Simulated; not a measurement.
A run. Input:

Input:
```yaml
crystal:
  lattice:
    - [2.140551728, 1.2358481164, 6.9420836919]
    - [-2.140551728, 1.2358481164, 6.9420836919]
    - [0.0, -2.4716962328, 6.9420836919]
  atoms:
    - { symbol: Na, position: [0.5, 0.5, 0.5] }
    - { symbol: Pr, position: [0.0, 0.0, 0.0] }
    - { symbol: Se, position: [0.7457382789, 0.7457382789, 0.7457382789] }
    - { symbol: Se, position: [0.2542617211, 0.2542617211, 0.2542617211] }
kpoints:
  mp_grid: { grid: [8, 8, 8] }
hamiltonian:
  xc: r2scan
  pseudopotentials: { kind: paw }
magnetization: { spin_polarized: true }
scf:
  occupations: { method: gaussian, width: 0.02 }
checkpoint: { read: static.run }
output: { write_density: true, elf: true, volumetric_format: npy }
```

Output (shortened):

```
WARN checkpoint.read: basis.fft_grid_basis: the saved state records [[1, 0, -1], [0, 1, -1], [0, 0, 1]] …
Pseudopotential: Na, paw, valence charge 9
Pseudopotential: Pr, paw, valence charge 13
Pseudopotential: Se, paw, valence charge 16
Functional definition: r2SCAN
Crystal: 4 atoms, lattice volume = 110.187 Å³
Basis set: ecut = 500 eV, 2803 PW (Γ), FFT grids on a1−a3, a2−a3, a3, exchange–correlation on 128×128×216 points (64 copies of the dense FFT grid, shifted against one another)
Bands: 36, of which v1, the nominal top of the filled ones, is band 27 counted from 1 (26 counted from 0)
Symmetry: 12 space group operations
Space group: R-3m (ITA 166), of the structure as read, at distance tolerance 4.8e-5 Å
k-points: 65 of 512
Stability of the state it starts from, as read at its close in the collinear treatment (another_mixer)
Starting moments: ...; this step starts from the density that it was given
iter 1 solved again at ethr=2.68e-8 eV; its pass at ethr=3.10e-3 eV (dr2=1.45e-5 eV) is discarded
SCF iter   1: F=—  HF=-19401.472146 eV  |F-HF|=—  |Δ(HF+E_count)|=         —  Δρ=2.04e-7 (↑2.04e-7 ↓1.51e-7)  dr2=1.06e-10  dr2_τ=3.30e-12  dr2_m=1.93e-12  M=2.000 μB ∫|m|=2.214 μB  β_m=1.20  ethr=2.68e-8  ⟨swp⟩=3.6  Hψ=29124  notcnv=0
preconditioner: auto → Resta (q_TF=auto, 2.423 Å⁻¹)
spin=Collinear: Resta preconditioning applied to the charge; magnetization (m = ρ↑ − ρ↓) channel mixes plain (no charge-response kernel on spin).
SCF iter   2: F=-19401.472146 eV  HF=-19401.472146 eV  |F-HF|=1.46e-11  |Δ(HF+E_count)|=   1.36e-8  Δρ=8.08e-8 (↑8.08e-8 ↓5.90e-8)  dr2=1.48e-11  dr2_τ=3.10e-12  dr2_m=1.52e-12  M=2.000 μB ∫|m|=2.214 μB  ethr=1.00e-12  ⟨swp⟩=5.7  Hψ=15579  notcnv=0
SCF 1 converged in 2 iterations: F = -19401.472146 eV  dr2 = 1.48e-11
Crystal: 4 atoms, lattice volume = 110.187 Å³
Symmetry: 4 space group operations
k-points: 150 of 512
iter 1 solved again at ethr=1.00e-12 eV; its pass at ethr=1.85e-6 eV (dr2=1.47e-11 eV) is discarded
SCF iter   1: F=—  HF=-19401.472146 eV  |F-HF|=—  |Δ(HF+E_count)|=         —  Δρ=8.10e-8 (↑8.10e-8 ↓5.87e-8)  dr2=1.47e-11  dr2_τ=3.08e-12  dr2_m=1.54e-12  M=2.000 μB ∫|m|=2.214 μB  ethr=1.00e-12  ⟨swp⟩=1.0  Hψ=54402  notcnv=0
preconditioner: auto → Resta (q_TF=auto, 2.423 Å⁻¹)
spin=Collinear: Resta preconditioning applied to the charge; magnetization (m = ρ↑ − ρ↓) channel mixes plain (no charge-response kernel on spin).
SCF iter   2: F=—  HF=-19401.472146 eV  |F-HF|=—  |Δ(HF+E_count)|=   2.83e-7  Δρ=1.15e-5 (↑1.15e-5 ↓5.24e-6)  dr2=1.26e-7  dr2_τ=1.45e-9  dr2_m=1.89e-8  M=2.000 μB ∫|m|=2.214 μB  ethr=1.85e-6  ⟨swp⟩=1.0  Hψ=32364  notcnv=0
SCF iter   3: F=-19401.472146 eV  HF=-19401.472146 eV  |F-HF|=6.93e-9  |Δ(HF+E_count)|=   1.83e-7  Δρ=1.16e-6 (↑1.16e-6 ↓1.07e-6)  dr2=9.55e-9  dr2_τ=3.68e-11  dr2_m=3.35e-10  M=2.000 μB ∫|m|=2.214 μB  ethr=1.85e-10  ⟨swp⟩=1.2  Hψ=26745  notcnv=0
an SCF along what the orbitals of the run's state read of its open shells (or to have them read …
Stability not checked (another_mixer)
SCF converged after 2 iterations
Magnetization: 2.0000 μB (28.0000 up, 26.0000 down)
Absolute magnetization: 2.2016 μB (∫|ρ↑−ρ↓|, with the PAW one-centre terms)
Spin contamination: 0.0188 ħ² per cell (⟨S²⟩ above its minimum at these occupations)
Per-site moments (μB) at R_I (Å): [(-0.002553160494836733, 1.2672055972100498), (2.029998947025456, 1.2251401425120798), (-0.03859544436591566, 1.2251401425120798), (-0.038595444365915714, 1.22514014251208)]
Free energy (F): -19401.472146 eV
Harris-Foulkes:  -19401.472146 eV  (|F-HF|=1.46e-11)
Internal energy: -19401.472146 eV  (E = F + TS)
E sigma→0 (E₀):  -19401.472146 eV
Fermi energy:    7.436809 eV
--- Per-component energies (eV) ---
  E_band       = -1061.999865
  E_kinetic    = 700.867010
  E_local      = -7057.716889  (includes V_loc(G=0)·N_el)
  E_nonlocal   = -1011.647738
  E_hartree    = 3225.343407
  E_xc         = -452.676112
  E_vxc        = -543.052406  (∫ρ·V_xc dr)
  E_paw        = -9781.443704  (= ΣΔE_a)
  E_vpaw       = 369.502177  (= ΣTr[D̂ρ^β])
  E_aug_tail   = -0.000416  (compensation charges beyond the density's cutoff)
  E_vtau       = 29.361779  (kinetic-family band-sum trace: ∫τ·v_τ [+ j·A + Jᵃ·Aᵃ] dr)
  E_ewald      = -5020.748208
  E_core_change = -3.449495  (= ΣΔE_core)
  E_smearing   =  0.000000  (= −TS)
  E_closure    = 0.000000  (closes the sum)
  Σ components = -19401.472146   (vs F -19401.472146, Δ=0.00e0)
  [band-id]    e_kinetic+e_local+e_nonlocal+2·e_hartree+e_vxc+e_vpaw+e_augmentation_tail+e_vtau = -1061.999670   (vs E_band -1061.999865, Δ=1.95e-4)
--- Band table (eV; the first three rows and the last of 130) ---
  k-point 0 ↑: bands = ["-46.5245", "-39.9756", "-39.9756", "-39.9755", "-39.9755", "-39.9701", "-39.9701", "-39.9700", "-39.9700", "-39.9683", "-39.9683", "-29.5449", "-16.9397", "-16.9332", "-16.9332", "-11.3326", "-10.9756", "-10.9756", "-5.4008", …
  k-point 1 ↑: bands = ["-46.5245", "-39.9756", "-39.9756", "-39.9755", "-39.9755", "-39.9701", "-39.9701", "-39.9700", "-39.9700", "-39.9683", "-39.9682", "-29.5420", "-16.9394", "-16.9343", "-16.9335", "-11.3125", "-11.0393", "-10.9860", "-5.2914", …
  k-point 2 ↑: bands = ["-46.5244", "-39.9756", "-39.9755", "-39.9755", "-39.9755", "-39.9701", "-39.9701", "-39.9700", "-39.9700", "-39.9683", "-39.9682", "-29.5350", "-16.9386", "-16.9370", "-16.9341", "-11.2675", "-11.1810", "-11.0110", "-5.0626", …
  k-point 64 ↓: bands = ["-46.5251", "-39.9830", "-39.9830", "-39.9830", "-39.9830", "-39.9775", "-39.9775", "-39.9774", "-39.9774", "-39.9749", "-39.9749", "-28.5072", "-16.9404", "-16.9340", "-16.9340", "-10.7611", "-10.1795", "-10.1795", "-5.2771", …
```

Cost: around 7 core-minutes (rough) on shared cores.

The workflow started from a Materials Project entry (that database holds measured and hypothetical structures alike); the Crystallography Open Database copy checked does not list it. With Na and Pr taken as one species the cell comes close to the higher symmetry Fm-3m (rock salt), though not exactly, so it may be an ordered model of a mixed-site phase. Its standing as an ambient phase is unchecked. Symmetry was held in the r²SCAN relaxation; whether a distortion lowers the energy is not shown. Magnetic state: the run started spin-polarised (starting site moments not shown) and ended ferromagnetic, the only order run, not a proven ground state. The cell computed holds one magnetic atom, so no antiferromagnetic order was within reach. The 4f shell is in the valence, and the state reached may lie above the lowest one. Other orbital occupations within this spin state were not tried. No Hubbard U is applied. Scalar-relativistic: spin–orbit coupling is off unless named, which matters more the heavier the elements.

Potentials: the later of the program's two PAW sets.

The program is a plane-wave DFT code.
